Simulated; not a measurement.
Level of theory: DFT PBE, scalar-relativistic, plane waves, PAW. All cells share a 420 eV cutoff and Γ-centred k meshes spaced at most about 0.3 Å⁻¹ (2π included). No spin polarisation in the final relaxations.

All energies are static (0 K, no zero-point motion).

Compare these two cells of SnGeSe2, each relaxed at this level.

A. Space group Amm2 (No. 38), orthorhombic, a = 4.193 Å, b = 4.180 Å, c = 11.761 Å. Sn has 1 Se at 2.77 Å and 4 Se at 2.97 Å; Ge has 1 Se at 2.51 Å and 4 Se at 2.96 Å; Se on its first site is surrounded by 1 Sn at 2.77 Å and 4 Ge at 2.96 Å; Se on its second site is surrounded by 1 Ge at 2.51 Å and 4 Sn at 2.97 Å.

B. Space group P2_1/m (No. 11), monoclinic, a = 4.561 Å, b = 4.043 Å, c = 11.547 Å, β = 91.0°. Sn is surrounded by 3 Se at 2.77–2.79 Å and 2 Se at 3.36 Å; Ge is surrounded by 3 Se at 2.60–2.64 Å; around Se on its first site lie 1 Ge at 2.60 Å and 2 Sn at 2.79 Å; Se on its second site has 2 Ge at 2.64 Å and 1 Sn at 2.77 Å.

Task: Which would you expect to be lower, and how large is the difference?

Result: B is lower, by 27 meV/atom. A has space group Amm2 (No. 38), 25.8 Å³/atom and a gap of 0.41 eV on its mesh; B has space group P2_1/m (No. 11), 26.6 Å³/atom and a gap of 0.66 eV. Counting Ge or Se atoms around Sn (for each partner element, those within 1.25 times its shortest distance or 1.15 times the sum of covalent radii, where it is the nearest in units of that sum or under 1.3; a plus sign parts groups by distance over the sum of covalent radii), A has Sn 5 and B has Sn 3+2. Both come from invented guesses.

No dispersion correction is applied, so the spacing and binding between layers, chains or molecules are poorly described (Amm2, P2_1/m), and this can change margins and order among such cells. Kohn–Sham gaps at this level usually fall short of measured ones. Cells relaxed within their symmetry can be saddle points.

Time and hardware: of two of the runs behind this (PBE cell relaxation; inputs of 4 to 8 atoms), the shorter took 88 s of wall time and the longer 7.5 min, on one thread of Intel Xeon Platinum 8488C (Sapphire Rapids). Launch command: `dft run input.yaml --threads 1 --pin off --max-ram 2560MiB --backend cpu --events-out ev --progress --plain --runs-dir out`. The hosts were shared, and the program was a development build.
